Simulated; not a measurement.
Sr4GaSi3 (space group Pmm2)

Space group Pmm2 (No. 25); a = 4.146 Å, b = 4.788 Å, c = 11.517 Å, α = β = γ = 90.00°

| atom | site | symmetry | x | y | z |
|---|---|---|---|---|---|
| Sr | 1a | mm2 | 0.0000 | 0.0000 | 0.3645 |
| Sr | 1b | mm2 | 0.0000 | 0.5000 | 0.8590 |
| Sr | 1d | mm2 | 0.5000 | 0.5000 | 0.1393 |
| Sr | 1c | mm2 | 0.5000 | 0.0000 | 0.6387 |
| Ga | 1a | mm2 | 0.0000 | 0.0000 | 0.0627 |
| Si | 1b | mm2 | 0.0000 | 0.5000 | 0.5629 |
| Si | 1d | mm2 | 0.5000 | 0.5000 | 0.4395 |
| Si | 1c | mm2 | 0.5000 | 0.0000 | 0.9333 |

Equation-of-state scan: isotropic scaling of the cell above, V₀ being its volume. The atoms relax within the cell's symmetry.

All values below come from r2SCAN (plane waves to 500 eV, PAW, scalar-relativistic). k mesh 11×10×4 (Γ-centred), Fermi-Dirac smearing 0.05 eV. The energy includes the smearing's −TS. Compression counts positive. Sr4GaSi3 was relaxed with its symmetry unable to fall. This structure of Sr4GaSi3 comes from the Materials Project and wasn't matched to a measured cell, so whether it has been observed is unchecked. The zero of ΔE is the relaxed starting cell.

Question: Predict the ΔE (meV/atom) and P (GPa) at V/V₀ = 0.872, 0.904, 0.936, 0.968, 1.064, 1.128.

Answer: 
| V/V₀ | ΔE (meV/atom) | P (GPa) |
|---|---|---|
| 0.872 | 80 | 7.9 |
| 0.904 | 42 | 5.4 |
| 0.936 | 18 | 3.3 |
| 0.968 | 4 | 1.5 |
| 1.064 | 14 | -2.3 |
| 1.128 | 51 | -4.0 |

(Under strain, the slope of the energy per volume gives the stress and its curvature an elastic modulus.)
